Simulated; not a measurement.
Input:

Input:
```yaml
crystal:
  lattice:
    - [4.0268679778, 0.0, 0.0]
    - [-2.0134339889, 3.4873699665, 0.0]
    - [0.0, 0.0, 9.7543302865]
  atoms:
    - { symbol: Y, position: [0.3333333333, 0.6666666667, 0.1641568257] }
    - { symbol: Y, position: [0.6666666667, 0.3333333333, 0.8358431743] }
    - { symbol: Y, position: [0.0, 0.0, 0.5] }
    - { symbol: Ge, position: [0.0, 0.0, 0.0] }
    - { symbol: S, position: [0.3333333333, 0.6666666667, 0.6587595652] }
    - { symbol: S, position: [0.6666666667, 0.3333333333, 0.3412404348] }
kpoints:
  mp_grid: { grid: [12, 12, 5] }
  band_path:
    path:
      - [[0.0, 0.0, 0.0], [0.5, 0.0, 0.0], [0.3333333333, 0.3333333333, 0.0], [0.0, 0.0, 0.0], [0.0, 0.0, 0.5], [0.5, 0.0, 0.5], [0.3333333333, 0.3333333333, 0.5], [0.0, 0.0, 0.5]]  # Γ-M-K-Γ-A-L-H-A
      - [[0.5, 0.0, 0.5], [0.5, 0.0, 0.0]]  # L-M
      - [[0.3333333333, 0.3333333333, 0.5], [0.3333333333, 0.3333333333, 0.0]]  # H-K
    npoints: 12
hamiltonian:
  xc: r2scan
  pseudopotentials: { paw: { folder: ./paw }, kind: paw }
scf:
  n_extra_bands: 12
  convergence: { dr2_threshold: 0.0000000001 }
  occupations: { method: gaussian, width: 0.05 }
checkpoint: { write: metal.run }
output:
  forces: true
  stress: true
  eigenvalues: true
  cutoff_correction: 700 eV
  dos:
    e_range: [-15.0, 12.0]
    de: 0.05
    nscf_kmesh: { grid: [18, 18, 7] }
    projected: { site_lists: { cell: [Ge, S, Y] } }
```

Output (shortened):

```
Pseudopotential: Y, paw, valence charge 11
Pseudopotential: Ge, paw, valence charge 14
Pseudopotential: S, paw, valence charge 6
Functional definition: r2SCAN
Crystal: 6 atoms, lattice volume = 136.982 Å³
Basis set: ecut = 500 eV, 3485 PW (Γ), exchange–correlation on 120×120×288 points (64 copies of the dense FFT grid, shifted against one another)
Bands: 42, of which v1, the nominal top of the filled ones, is band 30 counted from 1 (29 counted from 0)
Symmetry: 12 space group operations
Space group: P-3m1 (ITA 164), of the structure as read, at distance tolerance 5.2e-5 Å
k-points: 81 of 720
SCF iter   1: F=—  HF=-17708.012188 eV  |F-HF|=—  |Δ(HF+E_count)|=         —  Δρ=4.04e-2  dr2=2.12e1  dr2_τ=8.39e-2  ethr=3.10e-3  ⟨swp⟩=6.4  Hψ=14495  notcnv=0  defer=10
preconditioner: auto → Resta (q_TF=auto, 2.371 Å⁻¹)
SCF iter   2: F=—  HF=-17705.023499 eV  |F-HF|=—  |Δ(HF+E_count)|=    2.99e0  Δρ=1.91e-2  dr2=9.99e-1  dr2_τ=8.18e-2  ethr=3.10e-3  ⟨swp⟩=3.5  Hψ=5954  notcnv=0  defer=508
preconditioner: auto → Kerker (q_TF=auto, 2.371 Å⁻¹)
SCF iter   3: F=—  HF=-17705.115928 eV  |F-HF|=—  |Δ(HF+E_count)|=   9.24e-2  Δρ=1.08e-2  dr2=2.61e-1  dr2_τ=5.20e-3  ethr=1.69e-3  ⟨swp⟩=2.5  Hψ=4726  notcnv=0  defer=488
SCF iter   4: F=—  HF=-17705.131532 eV  |F-HF|=—  |Δ(HF+E_count)|=   1.56e-2  Δρ=2.66e-3  dr2=1.73e-2  dr2_τ=4.90e-4  ethr=4.42e-4  ⟨swp⟩=3.5  Hψ=5864  notcnv=0  defer=488
SCF iter   5: F=—  HF=-17705.128147 eV  |F-HF|=—  |Δ(HF+E_count)|=   3.38e-3  Δρ=1.43e-3  dr2=3.84e-3  dr2_τ=1.32e-4  ethr=2.92e-5  ⟨swp⟩=2.0  Hψ=5538  notcnv=0  defer=486
SCF iter   6: F=—  HF=-17705.129108 eV  |F-HF|=—  |Δ(HF+E_count)|=   9.61e-4  Δρ=5.01e-4  dr2=1.08e-3  dr2_τ=2.75e-5  ethr=6.51e-6  ⟨swp⟩=2.0  Hψ=4818  notcnv=0  defer=486
SCF iter   7: F=—  HF=-17705.129287 eV  |F-HF|=—  |Δ(HF+E_count)|=   1.79e-4  Δρ=1.67e-4  dr2=8.93e-5  dr2_τ=6.48e-6  ethr=1.83e-6  ⟨swp⟩=2.0  Hψ=3766  notcnv=0  defer=486
SCF iter   8: F=—  HF=-17705.129317 eV  |F-HF|=—  |Δ(HF+E_count)|=   2.97e-5  Δρ=5.55e-5  dr2=7.65e-6  dr2_τ=4.90e-7  ethr=1.51e-7  ⟨swp⟩=2.1  Hψ=4061  notcnv=0  defer=486
SCF iter  13: F=-17705.129321 eV  HF=-17705.129321 eV  |F-HF|=1.82e-11  |Δ(HF+E_count)|=  1.96e-10  Δρ=1.34e-7  dr2=3.52e-11  dr2_τ=8.57e-13  ethr=1.00e-12  ⟨swp⟩=13.5  Hψ=18708  notcnv=0
SCF 1 converged in 13 iterations: F = -17705.129321 eV  dr2 = 3.52e-11
NSCF: frozen V_eff on 111 k-points
NSCF: frozen V_eff on 229 k-points
SCF converged after 13 iterations
Free energy (F): -17705.129321 eV
Harris-Foulkes:  -17705.129321 eV  (|F-HF|=1.82e-11)
Internal energy: -17705.127055 eV  (E = F + TS)
E sigma→0 (E₀):  -17705.128188 eV
Entropy (-TS):   -0.002266 eV (-0.378 meV/atom)
Estimated correction to a cutoff of 700 eV: -0.007064 eV
Fermi energy:    11.068623 eV
--- Per-component energies (eV) ---
  E_band       = -432.703528
  E_kinetic    = 1258.198078
  E_local      = -4407.721430  (includes V_loc(G=0)·N_el)
  E_nonlocal   = 362.562833
  E_hartree    = 1835.056731
  E_xc         = -762.234894
  E_vxc        = -945.084082  (∫ρ·V_xc dr)
  E_paw        = -11753.310126  (= ΣΔE_a)
  E_vpaw       = -420.272566  (= ΣTr[D̂ρ^β])
  E_aug_tail   = 0.000010  (compensation charges beyond the density's cutoff)
  E_vtau       = 49.500335  (kinetic-family band-sum trace: ∫τ·v_τ [+ j·A + Jᵃ·Aᵃ] dr)
  E_ewald      = -4235.911106
  E_core_change = -1.767152  (= ΣΔE_core)
  E_smearing   = -0.002266  (= −TS)
  E_closure    = 0.000000  (closes the sum)
  Σ components = -17705.129321   (vs F -17705.129321, Δ=0.00e0)
  [band-id]    e_kinetic+e_local+e_nonlocal+2·e_hartree+e_vxc+e_vpaw+e_augmentation_tail+e_vtau = -432.703361   (vs E_band -432.703528, Δ=1.67e-4)
--- Forces (eV/Å), atoms counted from 1 ---
  atom   1  Y      0.00000000     0.00000000     0.00049625
  atom   2  Y      0.00000000     0.00000000    -0.00049625
  atom   3  Y      0.00000000     0.00000000     0.00000000
  atom   4  Ge     0.00000000     0.00000000     0.00000000
  atom   5  S      0.00000000     0.00000000    -0.00004787
  atom   6  S      0.00000000     0.00000000     0.00004787
  max |Σ_I F_I| component: 8.67e-19 eV/Å
--- Stress (GPa, compression-positive) ---
        0.001881       0.000000       0.000000
        0.000000       0.001881       0.000000
        0.000000       0.000000      -0.001562
  P = ⅓ Tr σ = 0.0007 GPa (0.007 kbar)
--- Band table (eV; the first three rows and the last of 81) ---
  k-point 0: bands = ["-34.4134", "-33.2079", "-33.1972", "-13.8489", "-13.7054", "-13.7054", "-12.8152", "-12.8152", "-12.7703", "-12.5788", "-12.5788", "-12.5686", "-12.5360", "-12.4902", "-12.4902", "-12.2928", "-12.2928", "-4.2210", "-3.5678", "2.2093", …
  k-point 1: bands = ["-34.4134", "-33.2080", "-33.1972", "-13.8492", "-13.7054", "-13.7054", "-12.8152", "-12.8152", "-12.7670", "-12.5788", "-12.5788", "-12.5726", "-12.5351", "-12.4903", "-12.4903", "-12.2928", "-12.2928", "-4.2151", "-3.5754", "2.2352", …
  k-point 2: bands = ["-34.4134", "-33.2080", "-33.1972", "-13.8497", "-13.7054", "-13.7054", "-12.8151", "-12.8151", "-12.7616", "-12.5790", "-12.5788", "-12.5788", "-12.5338", "-12.4903", "-12.4903", "-12.2928", "-12.2928", "-4.2051", "-3.5879", "2.2795", …
  k-point 80: bands = ["-34.4002", "-33.1899", "-33.1899", "-13.8513", "-13.8513", "-13.7755", "-12.8371", "-12.8371", "-12.6879", "-12.6879", "-12.6742", "-12.5990", "-12.5628", "-12.5310", "-12.5310", "-12.3424", "-12.3424", "-3.5668", "-3.5668", "3.3336", …
```

Cost: around 5 core-minutes (rough) on shared cores.

The first step of the workflow began from a Materials Project structure, measured or hypothetical; the Crystallography Open Database copy checked does not list it. Whether it is the stable phase at ambient conditions was not checked. The r²SCAN relaxation kept the symmetry of its start; its stability against distortions is not shown here. The run is not spin-polarised. With an odd number of electrons in the cell and no spin polarisation, the count alone makes it a metal. Spin–orbit coupling is left out wherever it is not named.

Potentials: the earlier of the program's two PAW sets. The files were generated under PBE; for other functionals the program regenerates the frozen cores, and for LDA and PBEsol the local potential too.

The program is a plane-wave DFT code.
